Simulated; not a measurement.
VSiB:
```
CELL_PARAMETERS angstrom
      1.54320    -6.32559     0.00000
      1.54320     6.32559     0.00000
      0.00000     0.00000     3.03569
ATOMIC_POSITIONS crystal
  Si 0.70080 0.29920 0.25000
  Si 0.29920 0.70080 0.75000
  B  0.46625 0.53375 0.75000
  B  0.53375 0.46625 0.25000
  V  0.09591 0.90409 0.75000
  V  0.90409 0.09591 0.25000
```

Relaxed with PBEsol. Special points in fractions of this cell's reciprocal vectors: Γ (0.000, 0.000, 0.000); Y (-0.500, 0.500, 0.000); C0 (-0.265, 0.735, 0.000); Σ0 (0.265, 0.265, 0.000); Z (0.000, 0.000, 0.500); A0 (0.265, 0.265, 0.500); E0 (-0.265, 0.735, 0.500); T (-0.500, 0.500, 0.500); S (0.000, 0.500, 0.000); R (0.000, 0.500, 0.500).

Question: List the band energies nearest the Fermi level at these points for PBEsol (plane waves, PAW).

Answer: In eV from the Fermi level; about four levels below and three above (degenerate sets whole), none deeper than 8.9 eV; points with the same levels are listed once.

```csv
k,below,above
Γ,-2.41 -2.39 -1.70 -1.28,0.45 0.73 0.76
Y,-2.68 -1.56 -1.17 -1.15,0.13 0.42 0.50
C0,-1.72 -1.39 -1.01 -0.42,0.73 1.18 1.59
Z,-2.92 -2.92 -2.37 -2.37,0.13 0.13 0.60 0.60
A0,-3.60 -3.60 -2.37 -2.37,1.65 1.65 1.78 1.78
T,-2.82 -2.82 -0.31 -0.31,0.49 0.49 1.80 1.80
S,-1.83 -1.39 -0.98 -0.43,0.72 1.26 1.46
R,-3.63 -3.63 -2.36 -2.36,1.61 1.61 1.81 1.81
```

Space group Cmcm. The start of the workflow was typed in or built on a structure type; neither database checked (COD, Materials Project) lists it. Whether it is the stable phase at ambient conditions was not checked. The PBEsol relaxation kept the symmetry of its start; whether a distortion lowers the energy is not shown. The workflow began spin-polarised and lost its moments.

Potentials: the earlier of the program's two PAW sets. The files were generated under PBE; for other functionals the program regenerates the frozen cores, and for LDA and PBEsol the local potential too.
